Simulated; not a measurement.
## BaP₂N₄ in 8 trial structures

BaP₂N₄ was placed in 8 structures, borrowed from other compounds or built from prototypes, and relaxed with PBEsol and then r2SCAN+rVV10, symmetry kept. Energies are static, from a final single point; gaps are the least over its mesh and special points. Computed values alone, no measurements; non-magnetic cells, some hypothetical.

```
                  start  ends in  volume (Å³/atom)  energy, r2SCAN+rVV10 (meV/atom)  gap, r2SCAN+rVV10 (eV)    shaken (PBEsol)
 MnGa2Se4 type (No. 82)      I-4             13.86                                0                    3.92        falls 5 meV
  CaY2Te4 type (No. 10)     P2/m             11.75                              625                    0.45       falls 16 meV
   NaMn2O4 type (No. 2)     P2/m             11.75                              625                    0.45       falls 16 meV
  CdGa2S4 type (No. 82)      I-4             13.86                                0                    3.92        falls 5 meV
ZnIn2Se4 type (No. 121)    I-42m             13.58                              271                    1.55      falls 102 meV
MgIn2Se4 type (No. 166)     R-3m             12.69                             1145                    0.37      falls 601 meV
 SrAl2Te4 type (No. 97)     I422             14.95                               95                    3.54  returns (7 atoms)
GeSb2Te4 type (No. 160)      R3m             11.83                             1893                   metal         not tested
```
Energies count from the lowest cell; the last column tells what a randomly displaced small cell does when relaxed without symmetry, which tests only the distortions that fit it.

Of the symmetric cells the lowest is the one started from CdGa2S4 type (No. 82), which ends in I-4 (No. 82), 95 meV an atom below the next (SrAl2Te4 type (No. 97)). Other structures, not tried here, could lie lower.

The start from MnGa2Se4 type (No. 82) relaxes into the same structure as CdGa2S4 type (No. 82). The start from CaY2Te4 type (No. 10) relaxes into the same structure as NaMn2O4 type (No. 2). The falls are PBEsol's, in meV an atom on the shaken cell's own mesh; a cell that falls isn't a minimum, and its place in the table may change once it distorts.

The cells in order of energy (the first three):
- CdGa2S4 type (No. 82): I-4, 13.86 Å³ an atom. Around Ba lie 8 N at 2.74–2.99 Å; around P lie 4 N at 1.62 Å; around N lie 2 P at 1.62 Å and 2 Ba at 2.74–2.99 Å.
- SrAl2Te4 type (No. 97): I422, 14.95 Å³ an atom. Ba is surrounded by 8 N at 2.91 Å; P is surrounded by 4 N at 1.66 Å and 2 P at 2.28 Å; N is surrounded by 2 P at 1.66 Å and 2 Ba at 2.91 Å.
- ZnIn2Se4 type (No. 121): I-42m, 13.58 Å³ an atom. Around Ba lie 4 N at 2.60 Å; around P lie 4 N at 1.66 Å; around N lie 2 P at 1.66 Å and 1 Ba at 2.60 Å.

The lowest symmetric cell:
```yaml
crystal:
  lattice:
    - [-2.59036, 2.59036, 3.61598]
    - [2.59036, -2.59036, 3.61598]
    - [2.59036, 2.59036, -3.61598]
  atoms:
    - { symbol: Ba, position: [0.00000, 0.00000, 0.00000] }
    - { symbol: P, position: [0.25000, 0.75000, 0.50000] }
    - { symbol: P, position: [0.50000, 0.50000, 0.00000] }
    - { symbol: N, position: [0.29983, 0.61765, 0.17534] }
    - { symbol: N, position: [0.87551, 0.70017, 0.31782] }
    - { symbol: N, position: [0.38235, 0.55769, 0.68218] }
    - { symbol: N, position: [0.44231, 0.12449, 0.82466] }
```

The runs are scalar-relativistic, without spin-orbit coupling.

Wall times with 7 atoms in the input: r2SCAN+rVV10 single point (8 runs), 14 to 47 s each; PBEsol relaxation (15 runs), 33 s to 9.6 min each; r2SCAN+rVV10 relaxation (8 runs), 33 s to 5.2 min each. They ran on 4 threads of Arm Neoverse V1 or Arm Neoverse V2. Launch command: `dft run input.yaml --threads 4 --pin off --max-ram 4608MiB --backend cpu --events-out ev --progress --plain --runs-dir out`. This isn't a like-for-like benchmark. The hosts were shared with other jobs. The program was a development build.
